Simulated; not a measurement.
## SnCl2: single run

Input:

```yaml
crystal:
  lattice:
    - [3.807149, 0.0, 0.0]
    - [-1.903574, 3.297089, 0.0]
    - [0.0, 0.0, 6.12824]
  atoms:
    - { symbol: Sn, position: [0.0, 0.0, 0.0] }
    - { symbol: Cl, position: [0.3333, 0.6667, 0.249] }
    - { symbol: Cl, position: [0.6667, 0.3333, 0.751] }
  symmetry: { tolerance: 0.0003 }
kpoints:
  mp_grid: { grid: [6, 6, 3], shift: [0, 0, 0] }
magnetization:
  spin_polarized: false
scf:
  occupations: { method: fermi_dirac }
  lower_state_search: light
hamiltonian:
  pseudopotentials: { kind: paw }
  xc: r2scan
basis:
  ecutwfc: 500
output:
  forces: true
  stress: true
  eigenvalues: true
  write_density: true
  write_potential: true
  elf: true
  volumetric_format: npy
```

The command:

```bash
dft run input.yaml --threads 1 --pin off --max-ram 2560MiB --backend cpu --events-out ev --progress --plain --runs-dir out
```

Origin of the cell: a known structure type with other elements, at an estimated volume, so it need not be a known compound.

The smearing width isn't typed, so it takes its default of 0.1 eV.

Output (shortened):

```
SCF iter   1: F=—  HF=-8208.203543 eV  Δρ=5.33e-3  dr2=2.65e-2  dr2_τ=7.35e-3
SCF iter   2: F=—  HF=-8208.232258 eV  Δρ=2.38e-3  dr2=5.27e-3  dr2_τ=2.16e-4
SCF iter   3: F=—  HF=-8208.231862 eV  Δρ=9.22e-4  dr2=5.54e-4  dr2_τ=3.33e-5
SCF iter   4: F=—  HF=-8208.231967 eV  Δρ=1.89e-4  dr2=4.11e-5  dr2_τ=3.54e-6
SCF iter   5: F=—  HF=-8208.231976 eV  Δρ=6.13e-5  dr2=2.53e-6  dr2_τ=6.88e-8
SCF iter   6: F=-8208.231979 eV  HF=-8208.231979 eV  Δρ=8.51e-6  dr2=3.52e-8  dr2_τ=2.67e-9
SCF 1 converged in 6 iterations: F = -8208.231979 eV  dr2 = 3.52e-8
SCF converged after 6 iterations
Free energy (F): -8208.231979 eV
Harris-Foulkes:  -8208.231979 eV  (|F-HF|=1.24e-8)
Internal energy: -8208.231977 eV  (E = F + TS)
E sigma→0 (E₀):  -8208.231978 eV
Entropy (-TS):   -0.000002 eV (-0.001 meV/atom)
Fermi energy:    6.944451 eV
--- Per-component energies (eV) ---
  E_band       = -182.198825
  E_kinetic    = 512.129499
  E_local      = -1869.041956  (includes V_loc(G=0)·N_el)
  E_nonlocal   = 23.296219
  E_hartree    = 925.998044
  E_xc         = -587.459343
  E_vxc        = -379.050261  (∫ρ·V_xc dr)
  E_paw        = -5484.762251  (= ΣΔE_a)
  E_vpaw       = -342.249532  (= ΣTr[D̂ρ^β])
  E_aug_tail   = 0.000074  (compensation charges beyond the density's cutoff)
  E_vtau       = 20.724820  (kinetic-family band-sum trace: ∫τ·v_τ [+ j·A + Jᵃ·Aᵃ] dr)
  E_ewald      = -1728.854769
  E_core_change = 0.462506  (= ΣΔE_core)
  E_smearing   = -0.000002  (= −TS)
  Σ components = -8208.231979   (vs F -8208.231979, Δ=0.00e0)
--- Forces (eV/Å), atoms counted from 1 ---
  atom   1  Sn    -0.000000     0.000000     0.000000
  atom   2  Cl    -0.000000     0.000000     1.453206
  atom   3  Cl     0.000000     0.000000    -1.453206
  max |Σ_I F_I| component: 4.44e-16 eV/Å
--- Stress (GPa, compression-positive) ---
       13.307322       0.000000      -0.000000
        0.000000      13.307322       0.000000
       -0.000000       0.000000       9.717478
  P = ⅓ Tr σ = 12.1107 GPa (121.107 kbar)
```

It ran for 9.8 s on 1 thread of Arm Neoverse N1 (shared host), peak memory 0.48 GiB, from the program's own first density.
